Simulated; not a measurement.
Given:

Sn2Au:
```
Sn2Au
1.0
    0.00000     4.22165     4.22165
    4.22165     0.00000     4.22165
    4.22165     4.22165     0.00000
Sn Au
4 2
Direct
  0.62500   0.62500   0.62500
  0.12500   0.62500   0.62500
  0.62500   0.12500   0.62500
  0.62500   0.62500   0.12500
  0.25000   0.25000   0.25000
  0.00000   0.00000   0.00000
```

This is the PBEsol-relaxed structure.

**Question.** All from plane-wave PAW PBEsol, unless another level is named. Give the formation energy from the elements (no fitted shifts).

**Answer.** 0.45 eV/atom.

**Question.** Predict the density of states at the Fermi level.

**Answer.** 0.51 states/eV per atom (mean over ±0.08 eV).

Space group Fd-3m (cubic Laves (MgCu2 type)). The cell is a constructed one: a structure type filled with these elements; neither database checked (COD, Materials Project) lists it. COD files the formula under space group No. 61. Whether it is the stable phase at ambient conditions was not checked. The cell was relaxed with PBEsol under the symmetry of its start. At this level the phase is dynamically unstable (imaginary phonons). The references are the lowest solids computed at this level, not always the standard phases. Spin–orbit coupling is left out wherever it is not named.

Potentials: the earlier of the program's two PAW sets. The files were generated under PBE; for other functionals the program regenerates the frozen cores, and for LDA and PBEsol the local potential too.
